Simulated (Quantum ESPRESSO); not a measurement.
Electric field gradients in NaHF₂

```yaml
crystal:
  lattice:
    - [1.69729, 0.97993, 4.57083]
    - [-1.69729, 0.97993, 4.57083]
    - [0.00000, -1.95986, 4.57083]
  atoms:
    - { symbol: Na, position: [0.00000, 0.00000, 0.00000] }
    - { symbol: H, position: [0.50000, 0.50000, 0.50000] }
    - { symbol: F, position: [0.58292, 0.58292, 0.58292] }
    - { symbol: F, position: [0.41708, 0.41708, 0.41708] }
```
The cell comes from the Materials Project (a computed structure). It is NaHF2 in R-3m; whether this form has been observed was not checked. Stability against distortions was not tested.

Computed: field gradients by a PBE PAW density (pw.x of a modified build of Quantum ESPRESSO, JTH datasets) with the all-electron reconstruction of Petrilli and co-workers, 30 Ha, k-mesh 8×8×8 through Γ.

| site | site symmetry | Vzz (a.u.) | η_Q | ∣C_Q∣ (MHz) |
|---|---|---|---|---|
| Na (atom 1) | -3m | 0.050 | 0.00 | 1.21 (²³Na) |
| H (atom 2) | -3m | 0.091 | 0.00 | 0.061 (²H) |
| F (atoms 3, 4) | 3m | 1.072 | 0.00 | – |

Quadrupole moments taken as inputs (sizes, barn, from the tables of PySCF and pymatgen): ²³Na 0.104, ²H 0.00286.

Convention: |Vzz| is the largest principal value, η_Q = (Vxx − Vyy)/Vzz, |C_Q| = |eQVzz/h|. Cores are frozen. Against all-electron runs on small test molecules, this scheme's |Vzz| missed by −3 to +1 % on H, −6 to +4 % (−29 % in KF) on F. Na had no test against all-electron runs.
